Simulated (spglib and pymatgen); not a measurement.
An unreduced description of a crystal follows.

```cif
data_As4Fe2
_chemical_formula_sum 'As4 Fe2'
_space_group_name_H-M_alt 'P 1'
_space_group_IT_number 1
_cell_length_a 5.24610
_cell_length_b 5.96022
_cell_length_c 5.98170
_cell_angle_alpha 90.000
_cell_angle_beta 28.714
_cell_angle_gamma 90.000
loop_
_space_group_symop_operation_xyz
  'x, y, z'
loop_
_atom_site_label
_atom_site_type_symbol
_atom_site_fract_x
_atom_site_fract_y
_atom_site_fract_z
_atom_site_occupancy
As1 As 0.08660 0.73559 0.19932 1
As2 As 0.44426 0.23559 0.69932 1
As3 As 0.08660 0.96113 0.69932 1
As4 As 0.44426 0.46113 0.19932 1
Fe1 Fe 0.26543 0.59836 0.69932 1
Fe2 Fe 0.26543 0.09836 0.19932 1
```

### Question
Find the space group, the conventional cell and the occupied Wyckoff positions.

### Answer
Orthorhombic, point group mmm, Pearson symbol oP6; the primitive cell holds 6 atoms. Sites, in one of the equivalent choices of origin:

Space group Pnnm (No. 58); a = 5.246 Å, b = 5.960 Å, c = 2.874 Å, α = 90.00°, β = 90.00°, γ = 90.00°

```csv
atom,site,symmetry,x,y,z
Fe,2a,..2/m,0.0000,0.0000,0.0000
As,4g,..m,0.1788,0.3628,0.0000
```

The structure is the DFT-relaxed one (GGA, GGA+U or r2SCAN) of Materials Project entry mp-2008. (spglib and pymatgen; tolerance 0.01 Å.)
